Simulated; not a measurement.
**LuAl2Ni: frames of a relaxation, Ni_Lu+Lu_Ni, charge +0, atoms relaxed at the host's cell**

Computed with a plane-wave PAW code (scalar-relativistic, PAW set soft_2): PBE, collinear spin, 420 eV cutoff, k-mesh 3×3×3.

Positions in Å and forces in eV/Å; free energies count from the last frame.

```
24
Lattice="6.059 4.942 0.000 6.059 -4.942 0.000 4.039 0.000 -6.845" Properties=species:S:1:pos:R:3:forces:R:3 pbc="T T T" step=1 dE=5.047eV
Al    6.108   -3.423   -3.029   -0.399    0.598    0.079
Al    4.019    1.509   -3.055   -1.626   -0.893   -1.327
Al    8.079    1.501   -3.056    1.655   -0.691   -1.243
Al   12.118   -1.501   -3.789    0.108    1.147   -1.784
Al   10.068    3.470   -3.819    0.716    0.260    0.639
Al    8.095   -1.537   -3.746   -0.717    0.476   -0.207
Al   12.082   -1.520   -6.442   -0.191    0.622   -0.659
Al   10.098    3.440   -6.479   -0.025    1.781    2.646
Al    8.108   -1.544   -6.538    0.503    0.454    0.229
Al    6.134   -3.416   -0.336   -0.556    0.430   -0.462
Al    4.027    1.487   -0.415   -2.319   -0.905    2.035
Al    8.097    1.475   -0.339    1.918   -0.863    1.102
Ni    6.062   -0.612   -1.711   -0.005   -0.129    0.037
Lu   10.098   -0.631   -1.711   -0.375    0.696    0.082
Lu    2.020   -0.631   -1.711    0.360    0.500   -0.002
Lu    6.059    0.631   -5.134    0.154   -0.323    0.293
Lu   10.098    0.631   -5.134   -0.045   -0.112   -0.085
Lu   14.138    0.631   -5.134    0.090    0.071   -0.026
Lu    6.049    2.087   -1.653    0.591   -2.491   -1.172
Ni   10.051    2.138   -1.718    0.437   -0.259   -0.199
Ni    8.109   -2.796   -1.691   -0.218   -0.188    0.049
Ni    6.059   -2.123   -5.134    0.046   -0.097   -0.309
Ni   10.098   -2.123   -5.134   -0.047   -0.075    0.520
Ni    8.079    2.819   -5.134   -0.055   -0.008   -0.236
```

```
24
Lattice="6.059 4.942 0.000 6.059 -4.942 0.000 4.039 0.000 -6.845" Properties=species:S:1:pos:R:3:forces:R:3 pbc="T T T" step=5 dE=0.889eV
Al    6.071   -3.333   -3.086    0.021   -0.162   -0.141
Al    3.719    1.485   -3.114    0.017    0.185    0.108
Al    8.389    1.500   -3.222   -0.039    0.202    0.042
Al   12.144   -1.388   -3.879    0.027   -0.092    0.101
Al   10.221    3.578   -3.683    0.041    0.058    0.051
Al    7.954   -1.359   -3.734   -0.054    0.105    0.007
Al   11.993   -1.360   -6.581   -0.027    0.061   -0.053
Al   10.092    3.577   -6.379   -0.032   -0.108   -0.109
Al    8.217   -1.362   -6.534    0.037    0.106    0.013
Al    6.056   -3.337   -0.329   -0.037   -0.154    0.136
Al    3.706    1.477   -0.201    0.054    0.226   -0.052
Al    8.421    1.475   -0.287   -0.012    0.204   -0.105
Ni    6.048   -1.194   -1.710    0.014   -0.343   -0.006
Lu   10.189   -0.657   -1.737   -0.020   -0.011   -0.008
Lu    1.938   -0.654   -1.679    0.021   -0.010    0.015
Lu    5.946    0.687   -5.002   -0.075    0.086   -0.023
Lu   10.214    0.693   -5.242    0.074    0.076    0.030
Lu   14.147    0.649   -5.120    0.003   -0.053   -0.013
Lu    6.064    1.384   -1.685    0.004   -0.713   -0.012
Ni   10.148    2.126   -1.722    0.046    0.091    0.001
Ni    8.025   -2.805   -1.703   -0.052    0.096   -0.006
Ni    6.090   -2.054   -5.232    0.002    0.044   -0.060
Ni   10.077   -2.050   -5.028   -0.003    0.036    0.070
Ni    8.086    2.887   -5.152   -0.009    0.070    0.012
```

```
24
Lattice="6.059 4.942 0.000 6.059 -4.942 0.000 4.039 0.000 -6.845" Properties=species:S:1:pos:R:3:forces:R:3 pbc="T T T" step=14 dE=0.000eV
Al    6.151   -3.805   -3.042    0.006    0.004    0.023
Al    3.895    1.678   -3.019   -0.004   -0.006   -0.014
Al    8.184    1.663   -3.086    0.023    0.006    0.005
Al   12.129   -1.546   -3.657   -0.005   -0.006   -0.009
Al   10.036    3.629   -3.788   -0.016   -0.002    0.003
Al    8.088   -1.260   -3.746    0.019    0.013   -0.009
Al   12.064   -1.287   -6.435    0.001   -0.001    0.003
Al   10.094    3.346   -6.530    0.004   -0.003    0.006
Al    8.153   -1.278   -6.461   -0.015   -0.014    0.007
Al    6.067   -3.058   -0.423    0.001   -0.011   -0.018
Al    3.815    1.673   -0.218    0.008    0.000    0.008
Al    8.303    1.676   -0.281    0.000    0.018    0.007
Ni    6.016   -1.589   -2.709    0.017   -0.021   -0.028
Lu   10.076   -0.503   -1.631   -0.002    0.014   -0.020
Lu    2.074   -0.514   -1.601   -0.008    0.010   -0.002
Lu    5.919    0.691   -5.038   -0.010    0.006   -0.013
Lu   10.152    0.750   -5.044   -0.006    0.002    0.025
Lu   14.257    0.764   -5.160   -0.002   -0.015   -0.005
Lu    6.070    0.405   -1.468   -0.006    0.015    0.009
Ni   10.134    2.234   -1.728   -0.005   -0.003    0.027
Ni    8.040   -2.672   -1.701    0.003   -0.006    0.016
Ni    6.092   -2.062   -5.112    0.007   -0.005   -0.028
Ni   10.094   -1.965   -5.063    0.002    0.001   -0.003
Ni    8.050    2.996   -5.099   -0.013    0.003    0.007
```

Caveats: a moment set at the start was lost.

Wall time of the runs: PBE single point (24 atoms), 6.3 s; PBE cell relaxation (8 atoms), 41 s; PBE relaxation (24 atoms), 14 min. They ran on 8 threads of Intel Xeon Platinum 8488C (Sapphire Rapids). Launch command: `dft run input.yaml --threads 8 --pin off --max-ram 14336MiB --backend cpu --events-out ev --progress --plain --runs-dir out`. This isn't a like-for-like benchmark. The machines were shared, and the program was a development build.
